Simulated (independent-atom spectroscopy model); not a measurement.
**Microprobe k-ratios of YBe₁₃**

Material: YBe₁₃, density 2.572 g/cm³ (from a DFT-relaxed cell). Simulated microprobe data: single-scattering Monte Carlo (8000 tracks, Dirac elastic cross sections, Joy-Luo stopping), k-ratios against notional pure-element standards, absorption on the way out, no fluorescence or Coster-Kronig feeding. H to Be give no line.

Beam 20 keV at normal incidence, take-off angle 40°.

```
line  mass share (%)  k-ratio  k / mass fraction  escaping fraction  mean depth (nm)
Y Lα            43.1    0.429               0.99               0.83             1200
```

Run: 0.82 s of CPU time on 1 thread of Intel(R) Xeon(R) Processor @ 2.60GHz (shared host), peak memory 0.87 GiB. The time includes the standards where they had not yet been cached.
